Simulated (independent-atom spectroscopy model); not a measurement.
## X-ray reflectivity of TiN / GaN

Model calculation of the specular X-ray reflectivity by Parratt recursion with Névot-Croce roughness and Henke factors; no beam divergence or background; θ is the grazing angle of incidence, not 2θ. Photon energy 8047.8 eV; layers from the top.

```
layer  density (g/cm³)  thickness (nm)  roughness of its top (nm)
  TiN             4.55            46.5                       0.27
  GaN             6.15       substrate                        0.8
```

| θ (°) | log₁₀ R |
| --- | --- |
| 0.07 | -0.01 |
| 0.09 | -0.02 |
| 0.11 | -0.02 |
| 0.13 | -0.03 |
| 0.15 | -0.03 |
| 0.17 | -0.04 |
| 0.19 | -0.05 |
| 0.21 | -0.05 |
| 0.23 | -0.07 |
| 0.25 | -0.08 |
| 0.27 | -0.11 |
| 0.29 | -0.18 |
| 0.31 | -0.52 |
| 0.33 | -0.85 |
| 0.35 | -0.79 |
| 0.37 | -1.19 |
| 0.39 | -1.42 |
| 0.41 | -1.28 |
| 0.43 | -1.56 |
| 0.45 | -1.86 |
| 0.47 | -1.68 |
| 0.49 | -1.74 |
| 0.51 | -2.07 |
| 0.53 | -2.15 |
| 0.55 | -2.00 |
| 0.57 | -2.08 |
| 0.59 | -2.38 |
| 0.61 | -2.45 |
| 0.63 | -2.30 |
| 0.65 | -2.34 |
| 0.67 | -2.60 |
| 0.69 | -2.73 |
| 0.71 | -2.58 |
| 0.73 | -2.56 |
| 0.75 | -2.75 |
| 0.77 | -2.96 |
| 0.79 | -2.86 |
| 0.81 | -2.77 |
| 0.83 | -2.88 |
| 0.85 | -3.11 |

The reflectivity stays below one half from 0.31° on. Away from its ends the grid shows 7 minima deeper than 0.02 in log₁₀ R, and log₁₀ R is -3.1 at 0.85°.
